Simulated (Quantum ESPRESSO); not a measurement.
Sb2O3, space group Fd-3m (No. 227):

```
CELL_PARAMETERS angstrom
      0.00000     5.61040     5.61040
      5.61040     0.00000     5.61040
      5.61040     5.61040     0.00000
ATOMIC_POSITIONS crystal
  Sb 0.90632 0.36456 0.36456
  Sb 0.88544 0.88544 0.34368
  Sb 0.36456 0.90632 0.36456
  Sb 0.88544 0.88544 0.88544
  Sb 0.36456 0.36456 0.36456
  Sb 0.88544 0.34368 0.88544
  Sb 0.36456 0.36456 0.90632
  Sb 0.34368 0.88544 0.88544
  O  0.81447 0.81447 0.18553
  O  0.06447 0.06447 0.43553
  O  0.18553 0.18553 0.81447
  O  0.43553 0.43553 0.06447
  O  0.18553 0.81447 0.81447
  O  0.43553 0.06447 0.06447
  O  0.81447 0.18553 0.18553
  O  0.06447 0.43553 0.43553
  O  0.81447 0.18553 0.81447
  O  0.06447 0.43553 0.06447
  O  0.18553 0.81447 0.18553
  O  0.43553 0.06447 0.43553
```
Geometry: a computed entry of the Materials Project; it was not checked against measured cells. It is Sb2O3 in Fd-3m; whether this form has been observed was not checked. Stability against distortions was not tested. Forces on the atoms reach 0.31 eV/Å at this level.

```
site  Wyckoff letter  site symmetry
----  --------------  -------------
Sb                 e             3m
O                  f            2mm
```

Cores are frozen. Against all-electron runs on small test molecules, this scheme's |Vzz| missed by −2 to +6 % on O. Sb had no test against all-electron runs. Spin–orbit coupling is left out, a limit on Sb.

Q: Where does symmetry force the field gradient to vanish or to be axial, and what does PBE PAW (JTH datasets; density from pw.x of a modified build of Quantum ESPRESSO, gradients reconstructed from it by a script) give?

A: 
```
site                                by symmetry  Vzz (a.u.)   η_Q
----  -----------------------------------------  ----------  ----
Sb    axial, η = 0 (an axis of order 3 or more)      -3.654  0.00
O                                     η is free       1.010  0.73
```
